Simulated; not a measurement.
# BiF3-type PaRe3

Level of theory: DFT, PBEsol, scalar-relativistic, collinear spin; plane waves to 420 eV with PAW datasets, Γ-centred 8×8×8 mesh, 0.05 eV Gaussian smearing; PAW files: the program's generated set soft_2.

```
Pa Re
1.0
     0.00000    3.23769    3.23769
     3.23769    0.00000    3.23769
     3.23769    3.23769    0.00000
Pa Re
1 3
Direct
  0.00000 0.00000 0.00000
  0.50000 0.50000 0.50000
  0.25000 0.25000 0.25000
  0.75000 0.75000 0.75000
```

This is a trial structure made by placing the elements on a prototype's sites, so it needn't be the stable form.

Magnetic state: non-magnetic, site spin moments none.

Cell and atoms are those of this level's equilibrium.

The cell has space group Fm-3m (read at 0.01 Å). In it the stress is -0.03, -0.03, -0.03, 0.00, 0.00, 0.00 GPa and the largest force component 0.000 eV/Å. Each change below starts from this cell, without further relaxation. Stress is in GPa, positive in compression, in the order xx, yy, zz, yz, xz, xy; energies are counted from the cell above and are free energies with the smearing's entropy, which match forces and stress in a metal.

Task: What happens when atom 2 (Re) is moved by 0.20 Å along x?

Result: The energy changes by 26.1 meV per cell, and the force on it along the shift is -0.454 eV/Å (−F/u = 2.27 eV/Å²). Stress: 1.13, 2.01, 2.01, 0.00, 0.00, 0.00.
```tsv
atom	Fx (eV/Å)	Fy	Fz
Pa1	0.636	0.000	0.000
Re2	-0.454	0.000	0.000
Re3	-0.091	0.000	0.000
Re4	-0.091	0.000	0.000
```
In a harmonic crystal the energy would rise by −½F·u = ½ × 2.27 × 0.20² eV = 45.4 meV, so the response isn't harmonic at this size, the electronic state shifts or, in a metal, the mesh is too coarse for so small an energy.

Task: What stress follows from an engineering strain of 3 % in xy, atoms carried along?

Result: 0.01, 0.01, 0.26, 0.00, 0.00, -0.57 GPa; the energy changes by 1.9 meV per cell.
```tsv
atom	Fx (eV/Å)	Fy	Fz
Pa1	0.000	0.000	0.000
Re2	0.000	0.000	0.000
Re3	0.000	0.000	-0.052
Re4	0.000	0.000	0.052
```
The stress implies an energy change of 3.6 meV, which the run doesn't match: the electronic state changed under the strain or, in a metal, the mesh is too coarse, so no elastic constant can be read from it.

Spin–orbit coupling, which matters for such heavy elements, is left out. The starting moments died out; a magnetic state reached from other starts isn't excluded.

Cost: 3 timed runs behind this (inputs of 4 atoms) needed 5.8 to 10 s of wall time each, on 4 threads (processor not recorded). The program was a development build.
